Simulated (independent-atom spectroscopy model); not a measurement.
## LiCu₆OF₁₁: calculated X-ray and electron spectroscopy data

Density 4.545 g/cm³ (from a DFT-relaxed cell); formula mass 613 g/mol; mass fractions Li 1.1 %, Cu 62.2 %, O 2.6 %, F 34.1 %.

**Core-loss edges.** Calculated core-loss signals from Born partial cross sections, each subshell integrated from its own tabulated edge; fine structure, white lines and giant resonances are missing. Listed are K, p, d and f edges from 35 to 3200 eV; where a pair is split by more than 0.35 of the window only the lower edge is given, and overlap of windows is ignored.

Conditions: 300 keV beam, collection semi-angle 50 mrad, window 50 eV.

| edge (eV) | assignment | relative intensity | cross section (b) |
| --- | --- | --- | --- |
| 55 | Li K | 48.2 | 50800 |
| 75 | Cu M2,3 | 100.0 | 17600 |
| 532 | O K | 0.96 | 1010 |
| 685 | F K | 6.3 | 602 |
| 933 | Cu L3 | 4.0 | 707 |

**Photoelectron survey.** Simulated survey. Each area is atoms × Dirac-Hartree-Slater cross section × dipole angular factor (unpolarised light) × TPP-2M mean free path, with flat transmission and tabulated elemental binding energies, so there are no chemical shifts. The TPP-2M gap parameter is set to 0, which shortens the paths if the solid is an insulator. At this photon energy non-dipole terms are ignored and TPP-2M is extrapolated. Listed are full shells bound by more than 14 eV, with kinetic energy above 150 eV and area above 1 % of the strongest (a doublet is listed only if both partners pass the cuts on binding and kinetic energy, and then whole if its stronger partner passes 1 %); Auger lines and the 2s levels of N, O and F are left out, and shallow levels are bands in real solids.

Conditions: photon energy 5414.7 eV, 54.7° between source and analyser.

Peaks as binding energy (eV) (assignment, relative intensity): 75.1 (Cu 3p3/2, 11.9), 77.3 (Cu 3p1/2, 6.4), 122.5 (Cu 3s, 17.2), 532.0 (O 1s, 2.8), 685.4 (F 1s, 48.4), 932.7 (Cu 2p3/2, 84.4), 952.3 (Cu 2p1/2, 45.2), 1096.7 (Cu 2s, 100.0).
